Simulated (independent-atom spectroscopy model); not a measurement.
X-ray reflectivity of LiF / Sn / CuO / InP

Model calculation of the specular X-ray reflectivity by Parratt recursion with Névot-Croce roughness and Henke factors; no beam divergence or background; θ is the grazing angle of incidence, not 2θ. Photon energy 8047.8 eV; layers from the top.

```csv
layer,density (g/cm³),thickness (nm),roughness of its top (nm)
LiF,2.49,3.39,0.92
Sn,6.73,6.16,0.7
CuO,6.05,31.1,0.38
InP,4.81,substrate,0.91
```

(θ (°), log₁₀ R): (0.070, -0.01), (0.090, -0.01), (0.110, -0.02), (0.130, -0.02), (0.150, -0.02), (0.170, -0.03), (0.190, -0.04), (0.210, -0.04), (0.230, -0.05), (0.250, -0.06), (0.270, -0.08), (0.290, -0.10), (0.310, -0.14), (0.330, -0.25), (0.350, -0.88), (0.370, -0.76), (0.390, -1.15), (0.410, -1.37), (0.430, -1.24), (0.450, -1.44), (0.470, -1.85), (0.490, -1.91), (0.510, -1.81), (0.530, -1.94), (0.550, -2.30), (0.570, -2.68), (0.590, -2.59), (0.610, -2.51), (0.630, -2.63), (0.650, -2.99), (0.670, -3.56), (0.690, -3.55), (0.710, -3.26), (0.730, -3.19), (0.750, -3.35), (0.770, -3.76), (0.790, -4.32), (0.810, -3.93), (0.830, -3.63), (0.850, -3.61), (0.870, -3.86), (0.890, -4.37), (0.910, -4.26), (0.930, -3.88), (0.950, -3.76), (0.970, -3.88), (0.990, -4.15), (1.010, -4.17), (1.030, -3.90), (1.050, -3.76)

The reflectivity stays below one half from 0.35° on. Away from its ends the grid shows 8 minima deeper than 0.02 in log₁₀ R, and log₁₀ R is -3.8 at 1.05°.
